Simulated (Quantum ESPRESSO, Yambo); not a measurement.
# Levels of theory for the gap of WS$_{2}$/MoS$_{2}$ heterobilayer

A free-standing WS₂/MoS2 heterobilayer (symmetry P3m1, slab cell 28.2 Å high): one geometry, one set of norm-conserving PBE (Quantum ESPRESSO, 80 Ry, no spin-orbit coupling) orbitals, self-energies from Yambo (6×6×1 Γ-centred k mesh, bands 3 to 171 and a 6 Ry block in the screening, 171 bands in G with the Bruneval-Gonze terminator, plasmon pole fitted at 27.2 eV, slab-truncated Coulomb interaction, stochastic integration of W near q = 0).

The two layers were stacked on one mean lattice constant, in the stacking of the first one's bulk, and relaxed with PBE+D3(BJ) in a cell 28.2 Å high, with the Coulomb interaction truncated along z.

```
level                                                     gap Γ → K (eV)  direct gap at K (eV)       rough Yambo cost
--------------------------------------------------------  --------------  --------------------  ---------------------
PBE (Quantum ESPRESSO)                                              1.21                  1.57                      –
exchange only (Hartree-Fock self-energy on PBE orbitals)            6.11                  6.22  about 1/40 (6 states)
G0W0@PBE, plasmon pole                                              1.81                  2.13           1 (6 states)
```

Bare exchange has no screening and gives the widest gap.

Costs are rough ratios of core time on shared machines.

Convergence of the G0W0 settings was not tested.

Without spin-orbit coupling, band edges of such heavy elements can be off by tenths of an eV.
